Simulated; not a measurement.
Ba:
```yaml
crystal:
  lattice:
    - [3.44636, -2.44628, 0.00000]
    - [3.44636, 2.44628, 0.00000]
    - [0.00000, 0.00000, 6.90190]
  atoms:
    - { symbol: Ba, position: [0.74994, 0.25006, 0.25000] }
    - { symbol: Ba, position: [0.25006, 0.74994, 0.75000] }
```

This is the PBEsol-relaxed structure.

All from the unnamed program at the PBEsol level (PAW), unless another level is named. Estimate the density of states at the Fermi level.

1.2 states/eV per atom (mean over ±0.08 eV).

Space group I4/mmm (nearly bcc (W type)). The cell lies within 0.08 Å of space group Im-3m (bcc (W type)), so the lower symmetry may be a remainder of the relaxation. The cell was relaxed with PBEsol under the symmetry of its start; of distortions, only those at the zone centre were tested. Spin–orbit coupling is left out wherever it is not named.

Potentials: the later of the program's two PAW sets.
